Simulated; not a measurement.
Monolayer MoN₄Si₂ (MA2Z4 (prismatic core, outer Z over the empty site)-type, P-6m2 in the vacuum cell, 7 atoms) under equal strain ε along x and y, atoms relaxed, plane-wave PAW PBE. Strained cells keep size and symmetry, so buckling is not allowed; words on stability below refer to the unstrained layer.

```tsv
ε (%)	tension xx (N/m)	gap on the k-mesh (eV)
-4	-32.04	2.66
-2	-14.79	2.22
0	0.01	1.73
2	12.55	1.31
4	?	?
```

Question: Fit the shown tensions and predict the withheld one.

Answer: A parabola gives σ = 0.04 + 684.0ε + (-2944)ε² N/m, whose slope estimates C11 + C12. At ε = 0.04 that is 22.69 N/m. The run itself gave 23.02 N/m.

Question: Do the same for the gap, with a straight line.

Answer: E_g = 1.75 + (-22.70)ε eV gives 0.84 eV. The run gave 0.97 eV, so a line does not hold over the range.

The layer was typed in or built on a layer type; whether it exists free-standing was not checked. Symmetry was held in the PBE relaxation; whether a distortion lowers the energy is not shown. The run is not spin-polarised. Scalar-relativistic: spin–orbit coupling is off unless named, which matters more the heavier the elements.

Potentials: the later of the program's two PAW sets.
